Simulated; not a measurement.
The relaxed structure here is a generated cell of ReSe2: the first start was made by placing the elements on the sites of a structure type, and the end was not matched to a known phase here, so it may be hypothetical.

One stationary structure of ReSe₂. Space group Fd-3m (No. 227), AFLOW prototype A2B_cF24_227_c_a (C9, as in SiO2). The numbers are results of r2SCAN (plane waves to 500 eV, PAW, scalar-relativistic), not measurements.

Space group Fd-3m, origin choice 1 (No. 227); a = 10.6046 Å, b = 10.6046 Å, c = 10.6046 Å, α = 90.00°, β = 90.00°, γ = 90.00°

```
atom  site  symmetry       x       y       z
----  ----  --------  ------  ------  ------
Se     16d      .-3m  0.6250  0.6250  0.6250
Re      8b      -43m  0.5000  0.5000  0.5000
```
(The calculation used a cell of 6 atoms; values per cell refer to that cell.)

| Item | Result |
|---|---|
| Volume per atom | 49.69 Å³ |
| Band gap | no gap (metallic) |
| Density of states at the Fermi level | about 0.65 states/eV/atom (0.05 eV Fermi–Dirac broadening, 8×8×8 k-mesh) |
| Shortest distances | Re–Se 2.30 Å |
| k-mesh | 8×8×8 |

Band energies at high-symmetry points (eV from the Fermi level; labels of this space group; no spin-orbit coupling), from −5 eV up to 4.0 eV:

| point | energies |
|---|---|
| Γ | -4.81 -4.81 -3.66 -3.66 -3.66 -1.94 -1.94 -1.49 -1.49 -1.49 -1.05 -1.05 -1.05 2.04 2.04 3.37 |
| X | -4.47 -4.47 -3.97 -3.97 -3.70 -3.70 -2.32 -2.32 -1.10 -1.10 0.89 0.89 0.92 0.92 1.83 1.83 2.00 2.00 |
| U | -4.47 -4.40 -4.29 -3.93 -3.56 -3.27 -2.93 -2.31 -1.14 -0.32 0.34 0.46 1.09 1.14 1.30 1.57 2.49 2.57 |
| K | -4.47 -4.40 -4.29 -3.93 -3.56 -3.27 -2.93 -2.31 -1.14 -0.32 0.34 0.46 1.09 1.14 1.30 1.57 2.49 2.57 |
| L | -4.55 -4.55 -4.02 -3.86 -3.86 -2.83 -2.83 -1.49 -1.49 -1.48 0.07 0.90 0.90 1.09 1.09 1.42 3.45 3.45 |
| W | -4.43 -4.43 -4.15 -4.15 -3.32 -3.32 -2.77 -2.77 -0.57 -0.57 0.33 0.33 1.10 1.10 1.49 1.49 2.47 2.47 |

The calculation was run without spin polarisation, so it does not rule out a magnetic state of lower energy.

The run could not lose the symmetry of its start: the end is stationary, and may be a saddle point rather than a minimum.

All atoms sit on sites fixed by symmetry, so only the cell could relax.
